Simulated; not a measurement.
BeSe (wurtzite, space group No. 186) at seven volumes, PBE (plane waves, PAW), shape and atoms relaxed at each. One row is withheld.

```json
[
 {"V (Å³/atom)": "15.805", "P (GPa)": "8.46", "gap on the k-mesh (eV)": "2.98"},
 {"V (Å³/atom)": "16.326", "P (GPa)": "5.21", "gap on the k-mesh (eV)": "3.10"},
 {"V (Å³/atom)": "16.847", "P (GPa)": "2.41", "gap on the k-mesh (eV)": "3.22"},
 {"V (Å³/atom)": "17.368", "P (GPa)": "-0.01", "gap on the k-mesh (eV)": "3.33"},
 {"V (Å³/atom)": "17.889", "P (GPa)": "-2.10", "gap on the k-mesh (eV)": "3.33"},
 {"V (Å³/atom)": "18.410", "P (GPa)": "?", "gap on the k-mesh (eV)": "?"},
 {"V (Å³/atom)": "18.932", "P (GPa)": "-5.46", "gap on the k-mesh (eV)": "3.34"}
]
```

Fit the shown pressures and predict the withheld one.

P = (3/2)B₀(x^(7/2) − x^(5/2))[1 + (3/4)(B′ − 4)(x − 1)] with x = (V₀/V)^(2/3). Least squares on the six rows gives V₀ = 17.366 Å³/atom, B₀ = 74.8 GPa, B′ = 3.89. At V = 18.410, x = 0.9618 and P = -3.90 GPa. The run itself gave -3.90 GPa.

Do the same for the gap.

A parabola in y = ln(V/V₀) gives E_g = 3.30 + (1.9)y + (-17)y² eV; at y = 0.0584 that is 3.36 eV. The run gave 3.34 eV. The parabola is only a rough guide here: the gap climbs steadily up to 17.368 Å³/atom and is nearly flat beyond it. Such a kink suggests that another band edge takes over, and a smooth curve rounds it off (3.30 eV at V₀, where the run has 3.33 eV).

Space group P6_3mc (wurtzite). A made-up cell: these elements were put on the sites of a structure type; neither database checked (COD, Materials Project) lists it. COD files the formula under space group No. 216, so this cell is another polymorph or a model. Its standing as an ambient phase is unchecked. Symmetry was held in the PBE relaxation; whether a distortion lowers the energy is not shown. Scalar-relativistic: spin–orbit coupling is off unless named, which matters more the heavier the elements.

Potentials: the later of the program's two PAW sets.
